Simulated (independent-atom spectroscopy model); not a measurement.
X-ray reflectivity of SrTiO₃ / Rh / Al₂O₃

Simulated: specular X-ray reflectivity by Parratt recursion with Névot-Croce roughness and Henke factors; no beam divergence or background; θ is the grazing angle of incidence, not 2θ. Photon energy 8047.8 eV; layers from the top.

```tsv
layer	density (g/cm³)	thickness (nm)	roughness of its top (nm)
SrTiO₃	4.57	28.7	0.39
Rh	11.91	1.77	0.54
Al₂O₃	3.95	substrate	0.59
```

```tsv
θ (°)	log₁₀ R
0.08	-0.01
0.11	-0.02
0.14	-0.02
0.17	-0.03
0.2	-0.04
0.23	-0.05
0.26	-0.07
0.29	-0.15
0.32	-1.17
0.35	-0.61
0.38	-1.05
0.41	-1.98
0.44	-1.05
0.47	-1.17
0.5	-2.04
0.53	-1.88
0.56	-1.41
0.59	-1.50
0.62	-2.10
0.65	-2.35
0.68	-1.79
0.71	-1.73
0.74	-2.06
0.77	-2.70
0.8	-2.27
0.83	-2.01
0.86	-2.11
0.89	-2.56
0.92	-2.86
0.95	-2.41
0.98	-2.28
1.01	-2.48
1.04	-3.00
1.07	-3.00
1.1	-2.62
1.13	-2.58
1.16	-2.85
1.19	-3.39
1.22	-3.19
1.25	-2.87
1.28	-2.89
1.31	-3.22
1.34	-3.77
1.37	-3.41
1.4	-3.14
1.43	-3.21
1.46	-3.61
1.49	-4.17
1.52	-3.67
1.55	-3.44
```

The reflectivity stays below one half from 0.32° on. Away from its ends the grid shows 10 minima deeper than 0.02 in log₁₀ R, and log₁₀ R is -3.4 at 1.55°.
